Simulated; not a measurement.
A generated cell, not matched to a known phase here, of Ga2S3: P-3m1 (No. 164), hP5; a = b = 3.5678 Å, c = 10.0670 Å, α = β = 90.00°, γ = 120.00°; Ga 2d (0.333, 0.667, 0.170); S 1a (0.000, 0.000, 0.000); S 2d (0.667, 0.333, 0.284). Computed with PBE (plane waves to 420 eV, PAW, scalar-relativistic). Element references, the lowest calculated here: S (Fddd), Ga (Cmce).

Task: Predict the formation energy of this P-3m1 form of Ga2S3 from the elements from PBE.

Result: -0.52 eV/atom.

A lower structure of this composition may exist.

Static energies, no anion corrections, no zero-point energy. Values are rounded to 0.01 eV/atom. Not shown to be the ambient phase of their composition (a lower form may be missing, and a cell relaxed within its start's symmetry can be a saddle point): Ga2S3 (P-3m1). The compounds carry no spin polarisation.
